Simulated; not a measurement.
C in space group P6_3/mmc (No. 194; C on 4e, C on 4f) at seven volumes, DFT-PBE with PAW potentials, shape and atoms relaxed at each. One row is withheld.

| V (Å³/atom) | P (GPa) | gap on the k-mesh (eV) |
|---|---|---|
| 5.187 | 48.61 | 4.78 |
| 5.358 | 30.06 | 4.70 |
| 5.529 | 13.97 | 4.62 |
| 5.700 | 0.01 | 4.55 |
| 5.871 | -12.12 | 4.48 |
| 6.042 | -22.65 | 4.41 |
| 6.213 | ? | ? |

Task: Fit the shown pressures and predict the withheld one.

Result: P = (3/2)B₀(x^(7/2) − x^(5/2))[1 + (3/4)(B′ − 4)(x − 1)] with x = (V₀/V)^(2/3). Least squares on the six rows gives V₀ = 5.700 Å³/atom, B₀ = 433 GPa, B′ = 3.69. At V = 6.213, x = 0.9442 and P = -31.82 GPa. The run itself gave -31.78 GPa.

Task: Do the same for the gap.

Result: A parabola in y = ln(V/V₀) gives E_g = 4.55 + (-2.4)y + (1)y² eV; at y = 0.0862 that is 4.35 eV. The run gave 4.35 eV.

The first step of the workflow began from a Materials Project structure, measured or hypothetical. It is the 4H polytype of diamond, with every carbon bonded to four others, and not graphite or lonsdaleite (2H), which share this space group. The PBE relaxation kept the symmetry of its start; whether a distortion lowers the energy is not shown.

Potentials: the later of the program's two PAW sets.
